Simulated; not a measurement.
BN:
```yaml
crystal:
  lattice:
    - [1.24430, 0.71840, 3.22651]
    - [-1.24430, 0.71840, 3.22651]
    - [0.00000, -1.43679, 3.22651]
  atoms:
    - { symbol: B, position: [0.99974, 0.99974, 0.99974] }
    - { symbol: N, position: [0.33270, 0.33270, 0.33270] }
```

Relaxed with LDA. Special points in fractions of this cell's reciprocal vectors: Γ (0.000, 0.000, 0.000); T (0.500, 0.500, 0.500); H2 (0.800, 0.200, 0.500); H0 (0.500, -0.200, 0.200); L (0.500, 0.000, 0.000); S0 (0.350, -0.350, 0.000); S2 (0.650, 0.000, 0.350); F (0.500, 0.000, 0.500).

Question: List the band energies nearest the valence-band maximum at these points for LDA (plane waves, PAW).

Answer: In eV from the valence-band maximum; about four levels below and three above (degenerate sets whole), none deeper than 8.9 eV; … stands for higher levels left out; points with the same levels are listed once.

```json
[
 {"k": "Γ", "below": "-4.11 -1.34 -1.34", "above": "5.08 …"},
 {"k": "T", "below": "-6.60 -1.37 -1.37", "above": "10.33 …"},
 {"k": "H2", "below": "-8.11 -6.88 -0.60", "above": "4.70 12.19 …"},
 {"k": "L", "below": "-4.17 -0.62", "above": "5.17 10.08 …"},
 {"k": "S0", "below": "-8.13 -7.06 -0.24", "above": "4.45 12.15 …"},
 {"k": "F", "below": "-8.88 -4.25 -1.37", "above": "3.96 9.97 …"}
]
```

Space group R3m. The workflow started from a Materials Project entry (that database holds measured and hypothetical structures alike); the Crystallography Open Database copy checked does not list it. This is rhombohedral BN, not the usual hexagonal phase (space group No. 194). Symmetry was held in the LDA relaxation; phonons on a q-mesh show no instability. A crystal of weakly bound layers computed without a dispersion correction: the cell and the soft elastic constants depend strongly on that.

Potentials: the later of the program's two PAW sets.
